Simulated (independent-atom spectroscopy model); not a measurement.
# ErCoO₃: ion backscattering

Material: ErCoO₃, density 9.041 g/cm³ (from a DFT-relaxed cell). Simulated ion backscattering from a thin film (Rutherford cross sections with L'Ecuyer screening, mean atomic weights, no energy loss or resonances); ideal resolution, and atoms about as light as the ion give no peak.

Input settings:

```yaml
task: "rbs"
elements: ["Er", "Co", "O"]
counts: [1, 1, 3]
density: 9.041   # g/cm^3
ion: "He"
ion_energy: 1.5   # MeV
scattering_angle: 170   # deg
```

Conditions: 1.5 MeV ⁴He ions, scattering angle 170°.

```
energy (keV)  assignment  relative intensity  kinematic factor  cross section (b/sr)
         544           O                 3.7            0.3625                 0.132
        1145          Co                15.8            0.7634                  1.68
        1364          Er               100.0            0.9094                  10.6
```

Q: How do the shares of the listed intensity compare with the atomic fractions?

A: Er: 83.6 % of the intensity, 20.0 % of the atoms; Co: 13.3 % of the intensity, 20.0 % of the atoms; O: 3.1 % of the intensity, 60.0 % of the atoms. The Rutherford cross section grows roughly as Z².
